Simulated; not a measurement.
Here is the system:

MgO (rock salt, Fm-3m), a = 4.2540 Å, b = 4.2540 Å, c = 4.2540 Å, α = 90.00°, β = 90.00°, γ = 90.00°; the cell used has 2 atoms.

This is the PBE-relaxed structure.

Task: All from the unnamed program at the PBE level (PAW), unless another level is named. Estimate the hole effective mass, band 2 of 3 at the edge.

Result: 2.2 along [100], 2.2 along [110], 3.8 along [111] (mₑ).

Task: What about the band gap?

Result: 4.46 eV (direct).

Task: Next, the formation energy from the elements (no fitted shifts)?

Result: -2.67 eV/atom.

Task: Predict the hole effective mass, band 3 of 3 at the edge.

Result: 0.38 along [100], 0.34 along [110], 0.33 along [111] (mₑ).

Task: And the weight of the valence-edge state by species (Voronoi cells)?

Result: O 94 %, Mg 6 %.

Symmetry was held in the PBE relaxation. The references are the lowest solids computed at this level, not always the standard phases (solids in place of the gases).

Potentials: the later of the program's two PAW sets.
